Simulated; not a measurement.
**Data sheet: PRu (DFT)**

PRu (CsCl type, Pm-3m), a = 2.915 Å, b = 2.915 Å, c = 2.915 Å, α = 90.00°, β = 90.00°, γ = 90.00°.

Space group Pm-3m (No. 221), CsCl type; conventional cell a = b = c = 2.9154 Å, α = β = γ = 90.00°.

Method: plane-wave PAW PBEsol. Geometry: relaxed at this level of theory. Other levels are named where they apply.

**Cell and energy**

```
Item                                                           Value
-----------------------------------------------------  -------------
Volume per atom                                             12.39 Å³
Density                                                   8.85 g/cm³
Formation energy from the elements (no fitted shifts)  -0.32 eV/atom
```

**Electronic structure**

```
Item                                                                         Value
------------------------------------  --------------------------------------------
Electronic character                                             metallic (no gap)
Density of states at the Fermi level  0.85 states/eV per atom (mean over ±0.08 eV)
Gap with spin–orbit coupling                                       none (metallic)
```

**Mechanics**

```
Quantity                                                                      Result
--------------------------------------------  --------------------------------------
Bulk modulus (Birch–Murnaghan fit)                                           265 GPa
Pressure derivative B′                                                           5.0
Elastic constants (relaxed ions, GPa)                C11 = 386, C12 = 209, C44 = 127
Mechanical stability                          stable (all eigenvalues of C positive)
Hill bulk and shear moduli                                           268 and 110 GPa
Young's modulus                                                              290 GPa
Poisson's ratio                                                                 0.32
Debye temperature from the elastic constants                                   507 K
```

**Phonons**

```
Property                                        Value
-----------------------------  ----------------------
Highest zone-centre frequency                180 cm⁻¹
Zone-centre stability          no imaginary mode at Γ
```

A made-up cell: these elements were put on the sites of a structure type; neither database checked (COD, Materials Project) lists it. Whether it is the stable phase at ambient conditions was not checked. Symmetry was held in the PBEsol relaxation. No spin polarisation was allowed. As this level gives no gap, shear constants depend on the k-mesh and smearing (Fermi–Dirac, 0.1 eV here). As this level gives no gap, phonon frequencies hold no LO–TO term and depend on the k-mesh and smearing (Fermi–Dirac, 0.1 eV here). On the denser mesh and wider smearing of the elastic run this cell carries a stress of 0.5 GPa. The references are the lowest solids computed at this level, not always the standard phases. Scalar-relativistic: spin–orbit coupling is off unless named, which matters more the heavier the elements.

Potentials: the earlier of the program's two PAW sets. The files were generated under PBE; for other functionals the program regenerates the frozen cores, and for LDA and PBEsol the local potential too.
